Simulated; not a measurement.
**MnSe**

The computed numbers are results of PBE, scalar-relativistic (collinear spin) in a plane-wave PAW code at 420 eV, Γ-centred 10×10×10 mesh, 0.05 eV Gaussian smearing; PAW files: the program's generated set soft_2.

```
Mn Se
1.0
     0.00000    2.70255    2.70255
     2.70255    0.00000    2.70255
     2.70255    2.70255    0.00000
Mn Se
1 1
Cartesian
  0.0000 0.0000 0.0000
  2.7025 2.7025 2.7025
```

The chain of runs began from a cell as deposited in COD, expanded in volume. Of that entry: the entry's cell lengths or inner coordinates differ somewhat from later room-temperature determinations.

The geometry is fixed. Moments are started on Mn in several ways. q is the propagation vector of an order in a doubled cell, in units of this cell's reciprocal vectors; doubled cells take an equivalent mesh or are counted from a ferromagnetic run in the same cell, unless said otherwise. Energies count from the first row, the state in which the cell was relaxed.

The starts:
- ferromagnetic
- no spin polarisation
- antiparallel, q = (0, 0, 1/2)
- antiparallel, q = (0, 1/2, 1/2)
- small parallel moments

Q: Which start ends lowest, and how far above it lies the solution without spin polarisation?

A: Lowest: antiparallel, q = (0, 0, 1/2). Without spin polarisation the energy is 1154 meV/atom higher.

| start | largest typed moment (μB) | ΔE (meV/atom) | gap on the mesh (eV) | P (GPa) | final spin moments (μB) |
| --- | --- | --- | --- | --- | --- |
| ferromagnetic | 4.72 | 0.0 | metal | 0.0 | Mn 4.25; Se 0.12 |
| no spin polarisation | 0.00 | 1091.9 | metal | -17.6 | none |
| antiparallel, q = (0, 0, 1/2) | 5.00 | -62.5 | 0.67 | -0.3 | Mn 4.17, -4.17 |
| antiparallel, q = (0, 1/2, 1/2) | 5.00 | -13.0 | metal | 0.2 | Mn 4.24, -4.24 |
| small parallel moments | 0.50 | 0.0 | metal | 0.0 | Mn 4.25; Se 0.12 |

Without spin polarisation the pressure is 17.4 GPa lower than in the lowest state, so the magnetic solution wants the larger cell.

Only orders that fit these small cells were tried, so the real crystal's order may be another.

Site moments are of spin, integrated over atomic spheres.

Run times: 6 of the runs behind this (inputs of 2 to 4 atoms) needed 0.59 to 51 s of wall time each (median 3.8 s), on 4 threads of Arm Neoverse V2. Launch command: `dft run input.yaml --threads 4 --pin off --max-ram 7168MiB --backend cpu --events-out ev --progress --plain --runs-dir out`. The hosts were shared, and the program was a development build.
